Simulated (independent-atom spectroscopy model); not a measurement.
Model calculation of the refractive index n = 1 − δ + i β from Henke atomic scattering factors, independent atoms; the tables cover 30 eV to 30 keV.

The intended calculation: Li₂Cr₂P₄H₃O₁₆, density 2.892 g/cm³, photon energy 22162.9 eV.

Task: This was typed. What does the program do?

```yaml
formula: Li2Cr2P4H3O16
density: 2.892   # g/cm3
photon_energy: 45000   # eV
```

Result: It refuses the input: photon energy outside the tables. The typed 45000 eV is above 30 keV. The sound input gives δ = 1.200e-06 and β = 5.296e-09.
